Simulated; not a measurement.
A starting guess for TiO$_{2}$:

```
CELL_PARAMETERS angstrom
      4.59220     0.00000     0.00000
      0.00000     4.59220     0.00000
      0.00000     0.00000     2.95740
ATOMIC_POSITIONS crystal
  Ti 0.00000 0.00000 0.00000
  Ti 0.50000 0.50000 0.50000
  O  0.30496 0.30496 0.00000
  O  0.80496 0.19504 0.50000
  O  0.19504 0.80496 0.50000
  O  0.69504 0.69504 0.00000
```

Question: What pressure and largest force component does DFT-LDA with PAW potentials find here?

Answer: -8.0 GPa and 0.02 eV/Å.

Question: Cell and atoms are relaxed under the start's symmetry. What changes?

Answer: The volume shrinks by 3.2 % and the energy changes by -9 meV/atom; space group P4_2/mnm. Structure at the end of this first relaxation, on a coarse k-mesh:
```
CELL_PARAMETERS angstrom
      4.54813     0.00000     0.00000
      0.00000     4.54813     0.00000
      0.00000     0.00000     2.91716
ATOMIC_POSITIONS crystal
  Ti 0.00000 0.00000 0.00000
  Ti 0.50000 0.50000 0.50000
  O  0.30397 0.30397 0.00000
  O  0.80397 0.19603 0.50000
  O  0.19603 0.80397 0.50000
  O  0.69603 0.69603 0.00000
```

Symmetry was held in the LDA relaxation; the relaxed cell has no imaginary phonon modes at Γ. The run is not spin-polarised.

Potentials: the later of the program's two PAW sets.
